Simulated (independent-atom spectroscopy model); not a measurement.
# X-ray reflectivity of Rh / CoSi₂ / MgF₂ / Si

Model calculation of the specular X-ray reflectivity by Parratt recursion with Névot-Croce roughness and Henke factors; no beam divergence or background; θ is the grazing angle of incidence, not 2θ. Photon energy 6930.3 eV; layers from the top.

```tsv
layer	density (g/cm³)	thickness (nm)	roughness of its top (nm)
Rh	11.08	18.8	0.72
CoSi₂	4.88	13.4	0.69
MgF₂	2.68	48.3	0.58
Si	2.33	substrate	0.8
```

(θ (°), log₁₀ R): (0.060, -0.01), (0.070, -0.01), (0.080, -0.01), (0.090, -0.02), (0.100, -0.02), (0.110, -0.02), (0.120, -0.02), (0.130, -0.02), (0.140, -0.03), (0.150, -0.03), (0.160, -0.03), (0.170, -0.03), (0.180, -0.03), (0.190, -0.04), (0.200, -0.04), (0.210, -0.04), (0.220, -0.04), (0.230, -0.05), (0.240, -0.05), (0.250, -0.05), (0.260, -0.05), (0.270, -0.06), (0.280, -0.06), (0.290, -0.06), (0.300, -0.07), (0.310, -0.07), (0.320, -0.07), (0.330, -0.08), (0.340, -0.08), (0.350, -0.08), (0.360, -0.09), (0.370, -0.09), (0.380, -0.10), (0.390, -0.10), (0.400, -0.11), (0.410, -0.12), (0.420, -0.13), (0.430, -0.13), (0.440, -0.14), (0.450, -0.16)

Away from its ends the grid shows no minima deeper than 0.02 in log₁₀ R, and log₁₀ R is -0.2 at 0.45°.
